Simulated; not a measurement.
BaTiO₃ in space group P4mm (No. 99; Ti on 1b, Ba on 1a, O on 1b, O on 2c) at seven volumes, DFT-PBE with PAW potentials, shape and atoms relaxed at each. One row is withheld.

```csv
V (Å³/atom),P (GPa)
12.143,13.01
12.544,?
12.944,3.13
13.344,0.00
13.745,-2.05
14.145,-3.12
14.545,-3.33
```

Question: Fit the shown pressures and predict the withheld one.

Answer: P = (3/2)B₀(x^(7/2) − x^(5/2))[1 + (3/4)(B′ − 4)(x − 1)] with x = (V₀/V)^(2/3). Least squares on the six rows gives V₀ = 13.346 Å³/atom, B₀ = 78.7 GPa, B′ = 13.31. At V = 12.544, x = 1.0422 and P = 7.15 GPa. The run itself gave 7.40 GPa.

The cell was relaxed with PBE under the symmetry of its start. The run is not spin-polarised. Scalar-relativistic: spin–orbit coupling is off unless named, which matters more the heavier the elements.

Potentials: the later of the program's two PAW sets.
